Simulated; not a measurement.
## How far is this K3Pt from the hull?

Level of theory: DFT PBE, scalar-relativistic, plane waves, PAW. All cells share a 420 eV cutoff and Γ-centred k meshes spaced at most about 0.3 Å⁻¹ (about 0.25 or finer for metals, 2π included). No spin polarisation.

Energies over the elements count from the elements' standard structures at the same level, with no fitted energy shifts.

Temperature and zero-point effects are left out. Spin–orbit coupling, which can matter for Pt, is left out.

The competitors are the elements and 1 reference phase of this chemical system (from databases or known types: K2Pt), relaxed at the same level; other known phases may be missing.

The candidate was reached from: random cell.

```yaml
crystal:
  lattice:
    - [5.22612, 0.00000, 0.00000]
    - [0.00000, 5.22612, 0.00000]
    - [0.00000, 0.00000, 5.22612]
  atoms:
    - { symbol: K, position: [0.00000, 0.50000, 0.50000] }
    - { symbol: K, position: [0.50000, 0.00000, 0.50000] }
    - { symbol: K, position: [0.50000, 0.50000, 0.00000] }
    - { symbol: Pt, position: [0.00000, 0.00000, 0.00000] }
```

Task: Where does it stand against these competitors?

Result: Not stable. Its formation energy is 0.190 eV/atom. The lowest competing mixture at this composition is this:

| phase | space group | source | share of atoms | ΔE_f (eV/atom) |
| --- | --- | --- | --- | --- |
| K | - | element | 0.7500 | -0.0013 |
| Pt | - | element | 0.2500 | 0.000 |

The lowest database cell of K (-0.0013) lies slightly below the reference, hence the non-zero entry.

The mixture lies at -0.001 eV/atom, and the candidate lies 191 meV/atom above it. The candidate matches no cell in the subsets of the Crystallography Open Database and the Materials Project at hand. It is metastable at best. Whether it is a true minimum wasn't tested by phonons. It has the Cu3Au (L1_2) type.
